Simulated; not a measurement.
Input:

Input:
```yaml
crystal:
  lattice:
    - [3.7728664144, 0.0, 0.0]
    - [0.0, 3.7728664144, 0.0]
    - [0.0, 0.0, 3.7728664144]
  atoms:
    - { symbol: Mg, position: [0.0, 0.0, 0.0], spin: 0.0 }
    - { symbol: Ce, position: [0.5, 0.5, 0.5], spin: -0.53 }
kpoints:
  mp_grid: { grid: [11, 11, 11] }
basis: { xc_grid: 2 }
hamiltonian:
  xc: pbesol
  pseudopotentials: { kind: paw }
magnetization: { spin_polarized: true }
scf:
  occupations: { method: gaussian, width: 0.1 }
checkpoint: { read: metal.run }
output: { bader: true, populations: true }
```

Output (shortened):

```
Ce: projections on atomic orbitals take those of the free atom [Kr 4d10] 4f1 5s2 5p6 5d1 6s2, of charge +0.00 (hamiltonian.pseudopotentials.projection_atoms) …
Pseudopotential: Mg, paw, valence charge 10
Pseudopotential: Ce, paw, valence charge 12
Functional definition: PBEsol
Crystal: 2 atoms, lattice volume = 53.705 Å³
Basis set: ecut = 420 eV, 1021 PW (Γ), exchange–correlation on 54×54×54 points (8 copies of the dense FFT grid, shifted against one another)
Bands: 16, of which v1, the nominal top of the filled ones, is band 11 counted from 1 (10 counted from 0)
Symmetry: 48 space group operations
Space group: Pm-3m (ITA 221), of the structure as read, at distance tolerance 3.8e-5 Å
k-points: 56 of 1331
Stability of the state it starts from, as read at its close in the collinear treatment …
Starting moments: Σ|m| = 0.53 μB on 1 of 2 sites; this step starts from the density that it was given
iter 1 solved again at ethr=6.85e-8 eV; its pass at ethr=3.10e-3 eV (dr2=1.51e-5 eV) is discarded
SCF iter   1: F=—  HF=-8396.543504 eV  |F-HF|=—  |Δ(HF+E_count)|=         —  Δρ=1.79e-6 (↑1.79e-6 ↓1.62e-6)  dr2=2.24e-10  dr2_m=1.27e-9  M=-0.534 μB ∫|m|=0.538 μB  β_m=0.30  ethr=6.85e-8  ⟨swp⟩=3.1  Hψ=13422  notcnv=0
preconditioner: auto → none
SCF iter   2: F=-8396.543504 eV  HF=-8396.543504 eV  |F-HF|=7.77e-10  |Δ(HF+E_count)|=   5.72e-9  Δρ=2.27e-6 (↑8.05e-7 ↓2.27e-6)  dr2=1.05e-9  dr2_m=1.10e-9  M=-0.534 μB ∫|m|=0.538 μB  ethr=1.02e-12  ⟨swp⟩=5.1  Hψ=6696  notcnv=0
SCF 1, on 16 bands, converged in 2 iterations: F = -8396.543504 eV; the run's SCF on all bands comes behind
The result of the SCF on 16 bands, without forces or a stress, told ahead of the SCF on all bands, whose result is the run's:
The SCF started from a saved state that a stage of an earlier run reached …
SCF converged after 2 iterations
Magnetization: -0.5336 μB (10.7332 up, 11.2668 down)
Absolute magnetization: 0.5384 μB (∫|ρ↑−ρ↓|, with the PAW one-centre terms)
Spin contamination: 0.0250 ħ² per cell (⟨S²⟩ above its minimum at these occupations)
Per-site moments (μB) at R_I (Å): [(-0.0009934859156849407, 1.347801740981647), (-0.5223180425554207, 1.347801740981647)]
Free energy (F): -8396.543504 eV
Harris-Foulkes:  -8396.543504 eV  (|F-HF|=7.77e-10)
Internal energy: -8396.508112 eV  (E = F + TS)
E sigma→0 (E₀):  -8396.525808 eV
Entropy (-TS):   -0.035392 eV (-17.696 meV/atom)
Fermi energy:    10.138526 eV
--- Per-component energies (eV) ---
  E_band       = -359.155770
  E_kinetic    = 445.183123
  E_local      = -1996.534553  (includes V_loc(G=0)·N_el)
  E_nonlocal   = 57.597846
  E_hartree    = 705.019357
  E_xc         = -249.179636
  E_vxc        = -282.754909  (∫ρ·V_xc dr)
  E_paw        = -5670.467455  (= ΣΔE_a)
  E_vpaw       = 7.313336  (= ΣTr[D̂ρ^β])
  E_aug_tail   = -0.000003  (compensation charges beyond the density's cutoff)
  E_ewald      = -1688.411948
  E_core_change = 0.285158  (= ΣΔE_core)
  E_smearing   = -0.035392  (= −TS)
  E_closure    =  0.000000  (closes the sum)
  Σ components = -8396.543504   (vs F -8396.543504, Δ=0.00e0)
  [band-id]    e_kinetic+e_local+e_nonlocal+2·e_hartree+e_vxc+e_vpaw+e_augmentation_tail = -359.156446   (vs E_band -359.155770, Δ=-6.76e-4)
--- Band table (eV; the first three rows and the last of 112) ---
  k-point 0 ↑: bands = ["-64.6778", "-31.6234", "-31.6234", "-31.6234", "-24.3825", "-6.9275", "-6.9275", "-6.9275", "5.1026", "9.4003", "9.4003", "10.6241", "10.6241", "10.6241", "10.6559", "10.6559"]
  k-point 1 ↑: bands = ["-64.6778", "-31.6236", "-31.6234", "-31.6234", "-24.3785", "-6.9837", "-6.9226", "-6.9226", "5.2334", "9.4473", "9.4835", "10.5976", "10.6290", "10.6290", "10.6507", "10.6604"]
  k-point 2 ↑: bands = ["-64.6778", "-31.6242", "-31.6234", "-31.6234", "-24.3680", "-7.1305", "-6.9096", "-6.9096", "5.6016", "9.5819", "9.6522", "10.5208", "10.6336", "10.6409", "10.6409", "10.6780"]
  k-point 55 ↓: bands = ["-64.6774", "-31.6251", "-31.6251", "-31.6251", "-24.4956", "-7.5561", "-7.5542", "-7.5542", "8.2985", "8.4527", "8.4527", "9.8621", "10.3276", "10.3276", "10.3294", "10.4258"]
Of that result alone: this state was not tested for a lower state beside it, because too few of the mixer's solves of this state at the end of the SCF gave a …
Crystal: 2 atoms, lattice volume = 53.705 Å³
Bands: 21, of which v1, the nominal top of the filled ones, is band 11 counted from 1 (10 counted from 0)
iter 1 solved again at ethr=5.15e-8 eV; its pass at ethr=3.10e-3 eV (dr2=1.13e-5 eV) is discarded
SCF iter   1: F=—  HF=-8396.543505 eV  |F-HF|=—  |Δ(HF+E_count)|=         —  Δρ=6.25e-7 (↑3.31e-7 ↓6.25e-7)  dr2=1.51e-10  dr2_m=3.29e-11  M=-0.534 μB ∫|m|=0.538 μB  β_m=0.30  ethr=5.15e-8  ⟨swp⟩=3.1  Hψ=17171  notcnv=0
preconditioner: auto → none
SCF iter   2: F=-8396.543505 eV  HF=-8396.543505 eV  |F-HF|=8.24e-10  |Δ(HF+E_count)|=   9.77e-9  Δρ=1.18e-6 (↑4.41e-7 ↓1.18e-6)  dr2=9.21e-10  dr2_m=9.21e-11  M=-0.534 μB ∫|m|=0.538 μB  ethr=1.00e-12  ⟨swp⟩=6.7  Hψ=8579  notcnv=0
SCF 2 converged in 2 iterations: F = -8396.543505 eV  dr2 = 9.21e-10
this state was not tested for a lower state beside it, because too few of the mixer's solves of this state at the end of the SCF gave a reading for the test …
The SCF started from a saved state that a stage of an earlier run reached …
SCF converged after 4 iterations (2 of them on 16 bands)
Magnetization: -0.5336 μB (10.7332 up, 11.2668 down)
Absolute magnetization: 0.5385 μB (∫|ρ↑−ρ↓|, with the PAW one-centre terms)
Spin contamination: 0.0250 ħ² per cell (⟨S²⟩ above its minimum at these occupations)
Per-site moments (μB) at R_I (Å): [(-0.000995892609231205, 1.347801740981647), (-0.5223408968826182, 1.347801740981647)]
Free energy (F): -8396.543505 eV
Harris-Foulkes:  -8396.543505 eV  (|F-HF|=8.24e-10)
Internal energy: -8396.508100 eV  (E = F + TS)
E sigma→0 (E₀):  -8396.525803 eV
Entropy (-TS):   -0.035405 eV (-17.703 meV/atom)
Fermi energy:    10.138523 eV
--- Per-component energies (eV) ---
  E_band       = -359.155606
  E_kinetic    = 445.183081
  E_local      = -1996.534697  (includes V_loc(G=0)·N_el)
  E_nonlocal   = 57.598034
  E_hartree    = 705.019416
  E_xc         = -249.179606
  E_vxc        = -282.754871  (∫ρ·V_xc dr)
  E_paw        = -5670.467535  (= ΣΔE_a)
  E_vpaw       = 7.313308  (= ΣTr[D̂ρ^β])
  E_aug_tail   = -0.000003  (compensation charges beyond the density's cutoff)
  E_ewald      = -1688.411948
  E_core_change = 0.285158  (= ΣΔE_core)
  E_smearing   = -0.035405  (= −TS)
  E_closure    = 0.000000  (closes the sum)
  Σ components = -8396.543505   (vs F -8396.543505, Δ=0.00e0)
  [band-id]    e_kinetic+e_local+e_nonlocal+2·e_hartree+e_vxc+e_vpaw+e_augmentation_tail = -359.156316   (vs E_band -359.155606, Δ=-7.10e-4)
--- Band table (eV; the first three rows and the last of 112) ---
  k-point 0 ↑: bands = ["-64.6778", "-31.6234", "-31.6234", "-31.6234", "-24.3825", "-6.9275", "-6.9275", "-6.9275", "5.1026", "9.4003", "9.4003", "10.6241", "10.6241", "10.6241", "10.6559", "10.6559", "10.6559", "10.7815", "14.2588", "14.2588", "14.2588"]
  k-point 1 ↑: bands = ["-64.6778", "-31.6236", "-31.6234", "-31.6234", "-24.3785", "-6.9837", "-6.9226", "-6.9226", "5.2334", "9.4473", "9.4835", "10.5976", "10.6291", "10.6291", "10.6507", "10.6604", "10.6604", "10.7760", "13.8296", "13.8296", "14.2918"]
  k-point 2 ↑: bands = ["-64.6778", "-31.6242", "-31.6233", "-31.6233", "-24.3680", "-7.1305", "-6.9096", "-6.9096", "5.6016", "9.5819", "9.6522", "10.5208", "10.6336", "10.6409", "10.6409", "10.6780", "10.6780", "10.7614", "13.0994", "13.0994", "14.3821"]
  k-point 55 ↓: bands = ["-64.6774", "-31.6251", "-31.6251", "-31.6251", "-24.4956", "-7.5561", "-7.5541", "-7.5541", "8.2985", "8.4527", "8.4527", "9.8621", "10.3276", "10.3276", "10.3294", "10.4258", "10.4360", "10.4360", "12.9868", "15.0235", "15.0235"]
--- Löwdin populations: 2 sites ---
  site symbol       q [e]    m [muB]
     0     Mg      8.8817     0.0000
     1     Ce     12.9035    -0.5281
  spilling = 0.009767 (of n_electrons = 22.000000)
--- Bader charges: 2 sites ---
  site symbol  charge [e]  shift [e]    m [muB]
     0     Mg     -0.1570     0.0000    -0.0039
     1     Ce      0.1570     0.0000    -0.5298
  shift: an alarm, by how much a part of what the PAW files miss would move the charge. Where it is large, compare
  with a run on PAW files of another source; a small one proves nothing
  estimated error of the sums over rays = 2.9e-4 e
```

Cost: around 40 core-seconds (rough) on shared cores.

The workflow started from an entry of the Crystallography Open Database (COD). Whether it is the stable phase at ambient conditions was not checked. The PBEsol relaxation kept the symmetry of its start; whether a distortion lowers the energy is not shown. Spin order of the final state: ferromagnetic, the only order run, not a proven ground state. The cell computed holds one magnetic atom, so no antiferromagnetic order was within reach. Its formation energy is positive at this level. Caveat: open 4f shells can settle in a state that is not the lowest. The program gave a warning on the electronic state, which may not be the lowest. No Hubbard U is applied. Spin–orbit coupling is left out wherever it is not named.

Potentials: the later of the program's two PAW sets.

The program is a plane-wave DFT code.
